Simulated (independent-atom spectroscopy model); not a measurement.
# CaFe₂P₂: photoelectron survey

Material: CaFe₂P₂, density 4.784 g/cm³ (from a cell in the Crystallography Open Database). Peak areas are calculated for a homogeneous solid (computed cross sections, dipole angular factors, TPP-2M paths, tabulated binding energies of the elements, no chemical shifts). The TPP-2M gap parameter is set to 0, which shortens the paths if the solid is an insulator. The tabulated P 2p energy lies about 5 eV above that of elemental phosphorus, near the values of phosphates. Listed are full shells bound by more than 14 eV, with kinetic energy above 150 eV and area above 1 % of the strongest (a doublet is listed only if both partners pass the cuts on binding and kinetic energy, and then whole if its stronger partner passes 1 %); Auger lines and the 2s levels of N, O and F are left out, and shallow levels are bands in real solids.

Conditions: photon energy 1253.6 eV, 54.7° between source and analyser.

```
binding energy (eV)  assignment  relative intensity
               16.2        P 3s                 1.8
               25.4       Ca 3p                 4.4
               44.3       Ca 3s                 2.7
               52.7       Fe 3p                27.4
               91.3       Fe 3s                10.9
              135.3     P 2p3/2                13.8
              136.2     P 2p1/2                 7.0
              189.3        P 2s                16.9
              346.2    Ca 2p3/2                23.6
              349.7    Ca 2p1/2                12.1
              438.4       Ca 2s                14.7
              706.8    Fe 2p3/2               100.0
              719.9    Fe 2p1/2                50.7
              844.6       Fe 2s                30.1
```
